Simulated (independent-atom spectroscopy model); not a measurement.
## X-ray reflectivity of Si / Al₂O₃

Model calculation of the specular X-ray reflectivity by Parratt recursion with Névot-Croce roughness and Henke factors; no beam divergence or background; θ is the grazing angle of incidence, not 2θ. Photon energy 8047.8 eV; layers from the top.

| layer | density (g/cm³) | thickness (nm) | roughness of its top (nm) |
| --- | --- | --- | --- |
| Si | 2.16 | 30.8 | 0.98 |
| Al₂O₃ | 3.95 | substrate | 0.89 |

(θ (°), log₁₀ R): (0.080, -0.01), (0.110, -0.01), (0.140, -0.02), (0.170, -0.03), (0.200, -0.05), (0.230, -0.20), (0.260, -0.12), (0.290, -0.58), (0.320, -1.44), (0.350, -1.24), (0.380, -1.63), (0.410, -3.10), (0.440, -2.39), (0.470, -2.06), (0.500, -2.29), (0.530, -3.23), (0.560, -3.38), (0.590, -2.71), (0.620, -2.74), (0.650, -3.25), (0.680, -5.77), (0.710, -3.44), (0.740, -3.20), (0.770, -3.41), (0.800, -4.28), (0.830, -4.54), (0.860, -3.77), (0.890, -3.72), (0.920, -4.11), (0.950, -5.75), (0.980, -4.58), (1.010, -4.17), (1.040, -4.27), (1.070, -4.86), (1.100, -6.41), (1.130, -4.83), (1.160, -4.63), (1.190, -4.85), (1.220, -5.72), (1.250, -5.96), (1.280, -5.19), (1.310, -5.12), (1.340, -5.48), (1.370, -6.82), (1.400, -6.07), (1.430, -5.60), (1.460, -5.66), (1.490, -6.16), (1.520, -7.89), (1.550, -6.35), (1.580, -6.07), (1.610, -6.24), (1.640, -6.92), (1.670, -7.66), (1.700, -6.72), (1.730, -6.59), (1.760, -6.86), (1.790, -7.75), (1.820, -7.74), (1.850, -7.16)

The reflectivity stays below one half from 0.29° on. Away from its ends the grid shows 13 minima deeper than 0.02 in log₁₀ R, and log₁₀ R is -7.2 at 1.85°.
